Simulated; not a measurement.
Cs2LiMoF6 in space group Fm-3m (No. 225; Cs on 8c, Li on 4b, Mo on 4a, F on 24e) under volume change, r²SCAN in a plane-wave PAW code, atoms relaxed in a fixed cubic cell at each volume.

```csv
V (Å³/atom),E − E(relaxed) (meV/atom),P (GPa),gap on the k-mesh (eV)
14.683,21.1,5.17,2.93
15.167,8.7,3.09,2.96
15.651,2.0,1.39,2.99
16.135,0.0,0.00,3.01
16.619,1.8,-1.14,3.03
17.103,6.7,-2.08,3.05
17.587,14.2,-2.84,3.07
```

### Question
What does a third-order Birch–Murnaghan fit give for V₀, B₀ and B′?

### Answer
V₀ = 16.13 Å³/atom, B₀ = 42.0 GPa, B′ = 5.7.

### Question
How does the gap respond to pressure near equilibrium?

### Answer
dE_g/d ln V ≈ 0.8 eV, so dE_g/dP = −(dE_g/d ln V)/B₀ ≈ -19 meV/GPa (for the gap sampled on this mesh).

The first step of the workflow began from a Materials Project structure, measured or hypothetical; the Crystallography Open Database copy checked does not list it. Its standing as an ambient phase is unchecked. Symmetry was held in the r²SCAN relaxation; its stability against distortions is not shown here. Magnetic state: ferromagnetic, chosen from 3 collinear starts compared on coarse meshes (ties went to the first, and starts can fall back to one state), not a proven ground state. Other orbital occupations within this spin state were not tried. No Hubbard U is applied. Scalar-relativistic: spin–orbit coupling is off unless named, which matters more the heavier the elements.

Potentials: the later of the program's two PAW sets.
